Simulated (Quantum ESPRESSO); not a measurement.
```yaml
crystal:
  lattice:
    - [3.66256, 0.00000, 0.00000]
    - [-1.83128, 3.17187, 0.00000]
    - [0.00000, 0.00000, 5.89760]
  atoms:
    - { symbol: Mg, position: [0.00000, 0.00000, 0.00000] }
    - { symbol: Cl, position: [0.33333, 0.66667, 0.23175] }
    - { symbol: Cl, position: [0.66667, 0.33333, 0.76825] }
```
The cell was made here from a computed Materials Project entry: strained by -1 % along the unique axis and by +0.5 % across it, atoms relaxed (PBE without dispersion, pw.x of a modified build of Quantum ESPRESSO, symmetry kept). The parent is MgCl2 in P-3m1; whether this form has been observed was not checked. Stability against distortions was not tested. The layers lie 3.2 Å apart; this gap hangs on dispersion, and neither it nor the stacking was checked against the measured crystal.

A lattice sum over point charges, one formal value an element (Mg +2, Cl -1), with no Sternheimer factor, costs far less than a self-consistent run. Taken along the main axis of each site's self-consistent tensor, it gives:

```json
[
 {"site": "Mg (atom 1)", "V along that axis, point charges (a.u.)": "-0.023"},
 {"site": "Cl (atoms 2, 3)", "V along that axis, point charges (a.u.)": "-0.008"}
]
```

How do the values of PBE PAW (JTH datasets; density from pw.x of Quantum ESPRESSO, gradients reconstructed from it by a script) compare?


```csv
site,"Vzz, PAW (a.u.)",PAW over point charges
Mg,0.039,-1.7
Cl,-0.252,32
```
Along that axis the sign differs on Mg.  Cores are frozen. Against all-electron runs on small test molecules, this scheme's |Vzz| missed by −3 to −9 % on Cl. Mg had no test against all-electron runs.
